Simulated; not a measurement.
Polymorphs of Mg, each relaxed with plane-wave PAW PBEsol:

A: all-Mg cubic Laves structure (MgCu2 type, Mg on both sites) (Fd-3m), a = b = c = 8.242 Å, α = β = γ = 90.00°

B: hcp (Mg type) (P6_3/mmc), a = b = 3.1888 Å, c = 5.1078 Å, α = β = 90.00°, γ = 120.00°

C: all-Mg Zr4Al3 type, 7 atoms per cell (P6/mmm), a = b = 5.7513 Å, c = 5.6823 Å, α = β = 90.00°, γ = 120.00°

D: ω (omega-Ti type) (P6/mmm), a = b = 5.068 Å, c = 3.073 Å, α = β = 90.00°, γ = 120.00°

Task: Rank these by energy per atom at 0 K (lowest first), as PBEsol gives it.

Result: B (+0 meV/atom), D (+56 meV/atom), C (+66 meV/atom), A (+76 meV/atom)

A and C started from typed or built cells. Not the usual ambient phase: A; C; D. Unstable at this level: D. All cells were relaxed under the symmetry of their starts (and spin orders); stability against distortions was not tested throughout.

Energies hold the estimated change up to a 700 eV cutoff; steps of a few meV lie near the error of the meshes.

Potentials: the earlier of the program's two PAW sets. The files were generated under PBE; for other functionals the program regenerates the frozen cores, and for LDA and PBEsol the local potential too.
